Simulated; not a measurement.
### Question
Name crystals whose computed values (LDA (plane waves, PAW)) fall in these windows: electron conductivity mass (mₑ) 0.12 to 0.16; highest Γ mode, no LO–TO term (cm⁻¹) 140 to 180; gap (eV) 1.0 to 1.5.

### Answer


```
crystal           electron conductivity mass (mₑ)  highest Γ mode, no LO–TO term (cm⁻¹)  gap (eV)
----------------  -------------------------------  ------------------------------------  --------
CuI, zinc blende                             0.14                                   169      1.22
CuI, wurtzite                                0.14                                   164      1.27
```
Others may fit too.

CuI, zinc blende was run in a very slightly distorted cell of 8 atoms, four times the primitive one. Its Γ modes therefore include folded zone-boundary modes, and the highest need not be the primitive cell's transverse optical mode.

Not the usual ambient phase: CuI, wurtzite. All cells were relaxed under the symmetry of their starts (and spin orders); stability against distortions was not tested throughout. Rows with no word on spin ran without spin polarisation. Scalar-relativistic: spin–orbit coupling is off unless named, which matters more the heavier the elements.

Potentials: the later of the program's two PAW sets.
